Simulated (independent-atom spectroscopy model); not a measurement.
# X-ray reflectivity of Nb / Si

Model calculation of the specular X-ray reflectivity by Parratt recursion with Névot-Croce roughness and Henke factors; no beam divergence or background; θ is the grazing angle of incidence, not 2θ. Photon energy 6930.3 eV; layers from the top.

| layer | density (g/cm³) | thickness (nm) | roughness of its top (nm) |
| --- | --- | --- | --- |
| Nb | 8.09 | 5.55 | 0.49 |
| Si | 2.33 | substrate | 0.88 |

| θ (°) | log₁₀ R |
| --- | --- |
| 0.1 | -0.02 |
| 0.15 | -0.03 |
| 0.2 | -0.04 |
| 0.25 | -0.07 |
| 0.3 | -0.20 |
| 0.35 | -0.31 |
| 0.4 | -0.43 |
| 0.45 | -0.56 |
| 0.5 | -0.70 |
| 0.55 | -0.86 |
| 0.6 | -1.04 |
| 0.65 | -1.23 |
| 0.7 | -1.44 |
| 0.75 | -1.68 |
| 0.8 | -1.93 |
| 0.85 | -2.22 |
| 0.9 | -2.53 |
| 0.95 | -2.86 |
| 1 | -3.13 |
| 1.05 | -3.24 |
| 1.1 | -3.20 |
| 1.15 | -3.14 |
| 1.2 | -3.09 |
| 1.25 | -3.07 |
| 1.3 | -3.09 |
| 1.35 | -3.13 |
| 1.4 | -3.19 |
| 1.45 | -3.27 |
| 1.5 | -3.38 |
| 1.55 | -3.49 |
| 1.6 | -3.63 |
| 1.65 | -3.77 |
| 1.7 | -3.92 |
| 1.75 | -4.06 |
| 1.8 | -4.19 |
| 1.85 | -4.30 |
| 1.9 | -4.38 |
| 1.95 | -4.44 |
| 2 | -4.48 |
| 2.05 | -4.51 |
| 2.1 | -4.54 |
| 2.15 | -4.59 |
| 2.2 | -4.64 |
| 2.25 | -4.70 |
| 2.3 | -4.76 |
| 2.35 | -4.84 |
| 2.4 | -4.92 |
| 2.45 | -5.01 |
| 2.5 | -5.10 |
| 2.55 | -5.19 |

The reflectivity stays below one half from 0.35° on. Away from its ends the grid shows 1 minimum deeper than 0.02 in log₁₀ R, and log₁₀ R is -5.2 at 2.55°.
